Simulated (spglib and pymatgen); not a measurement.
**AgI in Fm-3m**

```cif
data_Ag4I4
_chemical_formula_sum 'Ag4 I4'
_space_group_name_H-M_alt 'Fm-3m'
_space_group_IT_number 225
_space_group_name_Hall '-F 4 2 3'
_cell_length_a 6.16900
_cell_length_b 6.16900
_cell_length_c 6.16900
_cell_angle_alpha 90.000
_cell_angle_beta 90.000
_cell_angle_gamma 90.000
loop_
_atom_site_label
_atom_site_type_symbol
_atom_site_symmetry_multiplicity
_atom_site_Wyckoff_symbol
_atom_site_fract_x
_atom_site_fract_y
_atom_site_fract_z
_atom_site_occupancy
Ag1 Ag 4 a 0.00000 0.00000 0.00000 1
I1 I 4 b 0.50000 0.50000 0.50000 1
```

**Question.** Describe the stacking of atomic layers parallel to (211) and the surface mesh of an ideal cut.

**Answer.** Surface mesh 4.362 Å × 10.685 Å, angle 90.0°, area 46.61 Å². The stacking repeats (up to a lateral shift) every 1.259 Å. Layers (atoms within 0.1 Å grouped), per mesh:

| layer | height (Å) | atoms | gap to next (Å) |
|---|---|---|---|
| 1 | 0.00 | Ag I | 1.26 |

Coordinates from mp-22919 of the Materials Project (computed, not measured). By spglib and pymatgen, symprec 0.01 Å.
